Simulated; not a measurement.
SiO₂ in space group Fd-3m (No. 227; Si on 8a, O on 16c) under volume change, r²SCAN in a plane-wave PAW code, scaled uniformly.

```csv
V (Å³/atom),E − E(relaxed) (meV/atom),P (GPa),gap on the k-mesh (eV)
15.373,___,___,___
15.879,33.1,11.00,6.15
16.386,7.9,5.09,6.11
16.893,0.0,0.00,6.05
17.400,7.1,-4.40,5.97
17.907,___,___,___
18.413,58.4,-11.46,5.70
```

Q: Some entries are withheld; supply them.

A: 
- 17.907, E − E(relaxed) (meV/atom): 27.2
- 17.907, P (GPa): -8.19
- 17.907, gap on the k-mesh (eV): 5.85
- 15.373, E − E(relaxed) (meV/atom): 78.5
- 15.373, P (GPa): 17.86
- 15.373, gap on the k-mesh (eV): 6.17

Q: What does a third-order Birch–Murnaghan fit give for V₀, B₀ and B′?

A: V₀ = 16.89 Å³/atom, B₀ = 157 GPa, B′ = 3.9.

Q: What is the gap's mean response to volume between the two ends of the range, and is it uniform?

A: ΔE_g/Δ ln V ≈ -2.6 eV (for the gap sampled on this mesh). It isn't uniform: the gap changes much faster on expansion than under compression.

This is the idealised average structure of high-temperature β-cristobalite, computed here at zero temperature. Symmetry keeps the Si–O–Si links straight at every volume, so B₀ measures the stretching of Si–O bonds. In the real phase the links are bent and the tetrahedra can rotate, which makes it far softer. At this level the phase is dynamically unstable (imaginary phonons).

Potentials: the later of the program's two PAW sets.
